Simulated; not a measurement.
TiPbO$_{3}$:
```yaml
crystal:
  lattice:
    - [3.84229, 0.00000, 0.00000]
    - [0.00000, 3.84229, 0.00000]
    - [0.00000, 0.00000, 4.48474]
  atoms:
    - { symbol: Ti, position: [0.50000, 0.50000, 0.47498] }
    - { symbol: Pb, position: [0.00000, 0.00000, 0.02349] }
    - { symbol: O, position: [0.50000, 0.50000, 0.86325] }
    - { symbol: O, position: [0.50000, 0.00000, 0.37214] }
    - { symbol: O, position: [0.00000, 0.50000, 0.37214] }
```

Tensor components refer to the Cartesian frame of this cell.

Question: Give the proper piezoelectric stress tensor with relaxed ions from r²SCAN (plane waves, PAW).

Answer: In C/m², rows x, y, z, Voigt columns; mesh uncertainty up to 0.02.
```
0.00  0.00  0.00  0.00  3.11  0.00
0.00  0.00  0.00  3.11  0.00  0.00
1.54  1.54  2.61  0.00  0.00  0.00
```

The elastic tensor of the same run (GPa):

|  | 1 | 2 | 3 | 4 | 5 | 6 |
|---|---|---|---|---|---|---|
| 1 | 220 | 100 | 65.1 | 0.0 | 0.0 | 0.0 |
| 2 | 100 | 220 | 65.1 | 0.0 | 0.0 | 0.0 |
| 3 | 65.1 | 65.1 | 45.8 | 0.0 | 0.0 | 0.0 |
| 4 | 0.0 | 0.0 | 0.0 | 51.3 | 0.0 | 0.0 |
| 5 | 0.0 | 0.0 | 0.0 | 0.0 | 51.3 | 0.0 |
| 6 | 0.0 | 0.0 | 0.0 | 0.0 | 0.0 | 103 |

Question: Convert to strain constants d = e·S.

Answer: In pC/N:
```
  0.0    0.0    0.0    0.0   60.7    0.0
  0.0    0.0    0.0   60.7    0.0    0.0
-16.0  -16.0  102.6    0.0    0.0    0.0
```

Space group P4mm. Its axis ratio c/a = 1.17 departs by over 6 % from that of the usual cell of this phase: another minimum, or an error of the functional. Symmetry was held in the r²SCAN relaxation; phonons on a q-mesh show no instability. No spin polarisation was allowed. Scalar-relativistic: spin–orbit coupling is off unless named, which matters more the heavier the elements.

Potentials: the later of the program's two PAW sets.
